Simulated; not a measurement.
# AcFeSi in the BaPtSb-type structure

Computed with an electronic-structure code (plane waves, PAW, 600 eV cutoff): PBEsol, scalar-relativistic, collinear spin, Γ-centred 10×10×8 mesh, 0.05 eV Gaussian smearing. The datasets are the program's generated set soft_2.

```
Ac Fe Si
1.0
     4.03480    0.00000    0.00000
    -2.01740    3.49424    0.00000
     0.00000    0.00000    4.52777
Ac Fe Si
1 1 1
Direct
  0.00000 0.00000 0.00000
  0.66667 0.33333 0.50000
  0.33333 0.66667 0.50000
```

The cell came from substitution into a structure type; whether the compound takes it is for experiment to say.

Magnetic state: ferromagnetic, site spin moments Fe 0.99 μB.

Question: Which orbitals carry the states at the Fermi level, and how many states are there?

Answer: Within 0.1 eV of it: Fe 3d 56 %, Ac 6d 22 %, Si 3p 14 % (shares among the projected shells). The density of states at the Fermi level is about 2.5 states/eV per cell, averaged over 0.3 eV.

Density of states (tetrahedra, averaged over 0.3 eV; states/eV per cell of 3 atoms; energy in eV from the Fermi level; projections on Löwdin-orthogonalised atomic orbitals, summed over sites):

```tsv
E	total	Fe 3d up	Fe 3d down	Si 3p	Ac 6d up	Ac 6d down
-4.60	0.00	0.00	0.00	0.00	0.00	0.00
-4.30	0.30	0.02	0.01	0.12	0.04	0.02
-4.00	1.14	0.09	0.03	0.46	0.15	0.10
-3.70	2.17	0.18	0.09	0.86	0.21	0.23
-3.40	1.82	0.25	0.12	0.69	0.12	0.16
-3.10	1.02	0.13	0.13	0.38	0.04	0.10
-2.80	1.88	0.74	0.07	0.58	0.22	0.05
-2.50	4.15	1.08	0.49	1.35	0.42	0.36
-2.20	3.63	0.83	0.69	1.16	0.20	0.42
-1.90	2.50	0.57	0.54	0.81	0.11	0.24
-1.60	3.58	1.64	0.40	0.66	0.30	0.21
-1.30	5.42	3.82	0.36	0.25	0.37	0.21
-1.00	3.76	1.92	0.82	0.18	0.15	0.30
-0.70	4.19	0.69	2.33	0.26	0.16	0.35
-0.40	4.79	0.76	2.68	0.33	0.24	0.30
-0.10	3.39	0.76	1.26	0.38	0.41	0.19
0.20	3.58	0.61	1.24	0.52	0.46	0.37
0.50	3.41	0.26	1.26	0.46	0.34	0.62
0.80	3.40	0.35	0.64	0.52	0.88	0.43
1.10	3.34	0.24	0.74	0.49	0.65	0.65
1.40	1.87	0.07	0.39	0.21	0.22	0.63
1.70	0.47	0.02	0.07	0.05	0.07	0.14
2.00	0.32	0.02	0.03	0.04	0.08	0.06
2.30	0.66	0.07	0.05	0.08	0.20	0.07
2.60	1.45	0.09	0.14	0.17	0.30	0.24
2.90	1.90	0.11	0.16	0.19	0.36	0.32
3.20	1.79	0.09	0.16	0.16	0.36	0.35
3.50	2.16	0.11	0.15	0.18	0.46	0.39
3.80	2.56	0.09	0.17	0.19	0.41	0.48
4.10	2.88	0.09	0.14	0.16	0.44	0.42
4.40	3.43	0.09	0.13	0.18	0.47	0.42
4.70	4.34	0.07	0.13	0.13	0.48	0.51
5.00	3.58	0.05	0.07	0.08	0.40	0.37
```

These numbers lack spin–orbit coupling. The run wasn't fully tested for a lower electronic state. Site moments are of spin, integrated over atomic spheres. Only parallel moments were tried, so the real magnetic order may be another.
